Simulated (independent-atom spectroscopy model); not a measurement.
## Angle-resolved photoemission from 1.8 nm CeO₂ on Al₂O₃

Simulated: angle-resolved photoelectron peak ratio of a uniform film on a substrate, with effective attenuation lengths from TPP-2M inelastic mean free paths (nominal band gaps) corrected for elastic scattering by the single-scattering albedo, Dirac-Hartree-Slater cross sections, magic-angle geometry in the dipole approximation. Angles are from the surface normal. Film CeO₂ (7.17 g/cm³) on Al₂O₃ (3.95 g/cm³), photon energy 1486.7 eV, peaks Ce 3d5/2 (film) and Al 2s (substrate).

Attenuation lengths: 0.948 nm for the film peak in the film, 1.84 nm for the substrate peak in the film and 2.81 nm in the substrate.

The ratio is R = R∞·[1 − exp(−d/(L_f cos θ))]/exp(−d/(L_s cos θ)), with L_f and L_s the first two lengths and R∞ = 7.146 the ratio of the bulk signals, which holds the third.

| emission angle (°) | film/substrate ratio |
| --- | --- |
| 0 | 16.2 |
| 10 | 16.5 |
| 20 | 17.6 |
| 30 | 19.6 |
| 40 | 23.5 |
| 45 | 26.6 |
| 50 | 31.0 |
| 55 | 37.9 |
